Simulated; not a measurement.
Property card for C

C:
```cif
data_C4
_chemical_formula_sum 'C4'
_space_group_name_H-M_alt 'P 1'
_space_group_IT_number 1
_cell_length_a 7.10372
_cell_length_b 7.10372
_cell_length_c 7.10372
_cell_angle_alpha 19.981
_cell_angle_beta 19.981
_cell_angle_gamma 19.981
loop_
_space_group_symop_operation_xyz
  'x, y, z'
loop_
_atom_site_label
_atom_site_type_symbol
_atom_site_fract_x
_atom_site_fract_y
_atom_site_fract_z
_atom_site_occupancy
C1 C 0.91904 0.91904 0.91904 1
C2 C 0.08096 0.08096 0.08096 1
C3 C 0.25236 0.25236 0.25236 1
C4 C 0.74764 0.74764 0.74764 1
```

Space group R-3m (No. 166); conventional cell a = b = 2.465 Å, c = 20.879 Å, α = β = 90.00°, γ = 120.00°.

Method: plane-wave PAW PBE+D3(BJ). Structure relaxed to zero pressure with the same functional. Other levels are named where they apply.

Cell and energy:

* **Volume per atom**: 9.15 Å³
* **Density**: 2.18 g/cm³

Electronic structure:

* **Electronic character**: no gap, with almost no states at the Fermi level (zero-gap or semimetallic)
* **Density of states at the Fermi level**: 0.00 states/eV per atom (mean over ±0.08 eV)

Mechanics:

- Bulk modulus (Birch–Murnaghan fit): 28.7 GPa
- Pressure derivative B′: 11.5

The first step of the workflow began from a Materials Project structure, measured or hypothetical; the Crystallography Open Database files this formula in space group No. 166, but the cells were not matched. It is not the phase usual at ambient conditions (space group No. 194, 227). Symmetry was held in the PBE+D3(BJ) relaxation; whether a distortion lowers the energy is not shown.

Potentials: the later of the program's two PAW sets.
